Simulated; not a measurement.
Input:

Input:
```yaml
crystal:
  lattice:
    - [0.0, 3.018914758, 3.018914758]
    - [3.018914758, 0.0, 3.018914758]
    - [3.018914758, 3.018914758, 0.0]
  atoms:
    - { symbol: Sn, position: [0.5, 0.5, 0.5] }
    - { symbol: Sb, position: [0.0, 0.0, 0.0] }
kpoints:
  mp_grid: { grid: [12, 12, 12] }
  band_path:
    path:
      - [[0.0, 0.0, 0.0], [0.5, 0.0, 0.5], [0.625, 0.25, 0.625]]  # Γ-X-U
      - [[0.375, 0.375, 0.75], [0.0, 0.0, 0.0], [0.5, 0.5, 0.5], [0.5, 0.25, 0.75], [0.5, 0.0, 0.5]]  # K-Γ-L-W-X
    npoints: 18
basis: { xc_grid: 2 }
hamiltonian:
  xc: lda
  pseudopotentials: { kind: paw }
scf:
  n_extra_bands: 8
  convergence: { dr2_threshold: 0.0000000001 }
  occupations: { method: gaussian, width: 0.05 }
checkpoint: { write: metal.run }
output:
  forces: true
  stress: true
  eigenvalues: true
  cutoff_correction: 700 eV
  dos:
    e_range: [-15.0, 12.0]
    de: 0.05
    nscf_kmesh: { grid: [18, 18, 18] }
    projected: { site_lists: { cell: [Sb, Sn] } }
```

Output (shortened):

```
Pseudopotential: Sn, paw, valence charge 14
Pseudopotential: Sb, paw, valence charge 15
Functional definition: SPW92
Crystal: 2 atoms, lattice volume = 55.028 Å³
Basis set: ecut = 420 eV, 1067 PW (Γ), exchange–correlation on 60×60×60 points (8 copies of the dense FFT grid, shifted against one another)
Bands: 23, of which v1, the nominal top of the filled ones, is band 15 counted from 1 (14 counted from 0)
Symmetry: 48 space group operations
Space group: Fm-3m (ITA 225), of the structure as read, at distance tolerance 3.8e-5 Å
k-points: 72 of 1728
SCF iter   1: F=—  HF=-12215.410414 eV  |F-HF|=—  |Δ(HF+E_count)|=         —  Δρ=6.24e-3  dr2=8.73e-3  ethr=1.77e-3  ⟨swp⟩=7.8  Hψ=9410  notcnv=0  defer=28
preconditioner: auto → Kerker (q_TF=auto, 2.452 Å⁻¹)
SCF iter   2: F=—  HF=-12215.404915 eV  |F-HF|=—  |Δ(HF+E_count)|=   5.50e-3  Δρ=3.51e-3  dr2=2.69e-3  ethr=3.01e-5  ⟨swp⟩=2.0  Hψ=2758  notcnv=0  defer=125
SCF iter   3: F=—  HF=-12215.403924 eV  |F-HF|=—  |Δ(HF+E_count)|=   9.91e-4  Δρ=5.08e-4  dr2=1.42e-4  ethr=9.29e-6  ⟨swp⟩=2.0  Hψ=2149  notcnv=0  defer=125
SCF iter   4: F=—  HF=-12215.403841 eV  |F-HF|=—  |Δ(HF+E_count)|=   8.29e-5  Δρ=2.11e-4  dr2=1.77e-5  ethr=4.89e-7  ⟨swp⟩=2.0  Hψ=2470  notcnv=0  defer=125
SCF iter   5: F=—  HF=-12215.403836 eV  |F-HF|=—  |Δ(HF+E_count)|=   5.21e-6  Δρ=6.45e-5  dr2=2.38e-6  ethr=6.11e-8  ⟨swp⟩=2.1  Hψ=2475  notcnv=0  defer=125
SCF iter   6: F=—  HF=-12215.403833 eV  |F-HF|=—  |Δ(HF+E_count)|=   3.02e-6  Δρ=1.75e-5  dr2=2.39e-7  ethr=8.21e-9  ⟨swp⟩=2.0  Hψ=2111  notcnv=0  defer=125
SCF iter   7: F=—  HF=-12215.403833 eV  |F-HF|=—  |Δ(HF+E_count)|=   8.11e-8  Δρ=6.98e-6  dr2=1.75e-8  ethr=8.24e-10  ⟨swp⟩=2.0  Hψ=2470  notcnv=0  defer=125
SCF iter   8: F=—  HF=-12215.403833 eV  |F-HF|=—  |Δ(HF+E_count)|=   8.44e-9  Δρ=7.85e-7  dr2=4.65e-10  ethr=6.03e-11  ⟨swp⟩=2.0  Hψ=2363  notcnv=0  defer=125
SCF iter   9: F=-12215.403833 eV  HF=-12215.403833 eV  |F-HF|=5.46e-12  |Δ(HF+E_count)|=  1.47e-10  Δρ=1.74e-7  dr2=1.72e-11  ethr=1.00e-12  ⟨swp⟩=10.0  Hψ=7661  notcnv=0
SCF 1 converged in 9 iterations: F = -12215.403833 eV  dr2 = 1.72e-11
NSCF: frozen V_eff on 110 k-points
NSCF: frozen V_eff on 195 k-points
SCF converged after 9 iterations
Free energy (F): -12215.403833 eV
Harris-Foulkes:  -12215.403833 eV  (|F-HF|=5.46e-12)
Internal energy: -12215.402193 eV  (E = F + TS)
E sigma→0 (E₀):  -12215.403013 eV
Entropy (-TS):   -0.001640 eV (-0.820 meV/atom)
Estimated correction to a cutoff of 700 eV: -0.002772 eV
Fermi energy:    10.441477 eV
--- Per-component energies (eV) ---
  E_band       = -242.830169
  E_kinetic    = 397.565275
  E_local      = -2400.325721  (includes V_loc(G=0)·N_el)
  E_nonlocal   = 338.797759
  E_hartree    = 1234.592705
  E_xc         = -517.723425
  E_vxc        = -197.028187  (∫ρ·V_xc dr)
  E_paw        = -8421.818453  (= ΣΔE_a)
  E_vpaw       = -851.024488  (= ΣTr[D̂ρ^β])
  E_aug_tail   = -0.000003  (compensation charges beyond the density's cutoff)
  E_ewald      = -2847.474052
  E_core_change = 0.983722  (= ΣΔE_core)
  E_smearing   = -0.001640  (= −TS)
  E_closure    = 0.000000  (closes the sum)
  Σ components = -12215.403833   (vs F -12215.403833, Δ=0.00e0)
  [band-id]    e_kinetic+e_local+e_nonlocal+2·e_hartree+e_vxc+e_vpaw+e_augmentation_tail = -242.829954   (vs E_band -242.830169, Δ=2.14e-4)
--- Forces (eV/Å), atoms counted from 1 ---
  atom   1  Sn     0.00000000     0.00000000     0.00000000
  atom   2  Sb     0.00000000     0.00000000     0.00000000
  max |Σ_I F_I| component: 0.0 eV/Å
--- Stress (GPa, compression-positive) ---
       -0.000001       0.000000       0.000000
        0.000000      -0.000001       0.000000
        0.000000       0.000000      -0.000001
  P = ⅓ Tr σ =  0.0000 GPa ( 0.000 kbar)
--- Band table (eV; the first three rows and the last of 72) ---
  k-point 0: bands = ["-18.2778", "-18.2778", "-18.2603", "-18.2603", "-18.2603", "-10.9431", "-10.9431", "-10.9296", "-10.9296", "-10.9296", "-1.6667", "8.1480", "9.5984", "9.5984", "9.5984", "15.0906", "15.0906", "15.0906", "15.9526", "15.9526", "15.9526", …
  k-point 1: bands = ["-18.2775", "-18.2775", "-18.2601", "-18.2600", "-18.2600", "-10.9441", "-10.9441", "-10.9295", "-10.9290", "-10.9290", "-1.5849", "7.4171", "9.6094", "9.6094", "10.1489", "14.6739", "14.6739", "14.7749", "15.7835", "16.1160", "16.1160", …
  k-point 2: bands = ["-18.2769", "-18.2769", "-18.2597", "-18.2592", "-18.2592", "-10.9471", "-10.9471", "-10.9294", "-10.9273", "-10.9273", "-1.3407", "6.1900", "9.6516", "9.6516", "10.8235", "13.8359", "13.8359", "14.1200", "15.8276", "16.5821", "16.5821", …
  k-point 71: bands = ["-18.2781", "-18.2737", "-18.2576", "-18.2576", "-18.2528", "-10.9691", "-10.9496", "-10.9250", "-10.9250", "-10.9120", "1.4694", "3.2438", "5.9619", "5.9619", "11.4885", "12.2224", "16.1727", "16.1727", "18.5618", "18.5618", "23.0071", …
```

Cost: about 25 core-seconds (a rough figure) on shared cores.

The first step of the workflow began from a Materials Project structure, measured or hypothetical; the Crystallography Open Database files this formula in space group No. 225, but the cells were not matched. Whether it is the stable phase at ambient conditions was not checked. The cell was relaxed with LDA under the symmetry of its start; of distortions, only those at the zone centre were tested. Spin–orbit coupling is left out wherever it is not named.

Potentials: the later of the program's two PAW sets.

The program is a plane-wave DFT code.
